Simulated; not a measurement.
# ThOs2 in the MoSi2-type structure

Method: PBEsol, scalar-relativistic; no spin polarisation; PAW, 420 eV, Γ-centred 12×12×12 mesh, 0.05 eV Gaussian smearing; PAW files: the program's generated set soft_2.

```
Th Os
1.0
    -1.74763    1.74763    4.90314
     1.74763   -1.74763    4.90314
     1.74763    1.74763   -4.90314
Th Os
1 2
Direct
  0.00000 0.00000 0.00000
  0.28832 0.28832 0.00000
  0.71168 0.71168 0.00000
```

This is a trial structure; measured cells of the compound in the Crystallography Open Database are in space group Fd-3m.

The cell is relaxed to zero pressure at this level.

The cell has space group I4/mmm (read at 0.01 Å). In it the stress is -0.02, -0.02, 0.02, 0.00, 0.00, 0.00 GPa and the largest force component 0.001 eV/Å. Each change below starts from this cell, without further relaxation. Stress is in GPa, positive in compression, in the order xx, yy, zz, yz, xz, xy; energies are counted from the cell above and are free energies with the smearing's entropy, which match forces and stress in a metal.

Question: One atom was moved along a Cartesian axis, and these forces appeared. Which atom, and about how far?
| atom | Fx (eV/Å) | Fy | Fz |
| --- | --- | --- | --- |
| Th1 | 0.000 | -0.080 | 0.000 |
| Os2 | 0.000 | 0.040 | -0.002 |
| Os3 | 0.000 | 0.040 | 0.002 |

Answer: Atom 1 (Th) is moved by 0.05 Å along y; the energy changes by 2.0 meV per cell.

Question: What stress follows from an engineering strain of 3 % in yz, atoms carried along?

Answer: 0.29, -0.10, 0.04, 0.11, 0.00, 0.00 GPa; the energy changes by -0.4 meV per cell.
```
atom  Fx (eV/Å)      Fy      Fz
 Th1      0.000   0.000   0.000
 Os2      0.000   0.147   0.015
 Os3      0.000  -0.147  -0.015
```
The stress changes with the wrong sign for a stable crystal (a clamped-atom constant of about -3.8 GPa), so the cell is unstable against this strain on this mesh; in a metal a finer mesh can change the sign.

Spin–orbit coupling, which matters for such heavy elements, is left out.

Cost: 3 timed runs behind this (PBEsol single point; inputs of 3 atoms) took 9.3 to 16 s of wall time each, on 4 threads (processor not recorded). The program was a development build.
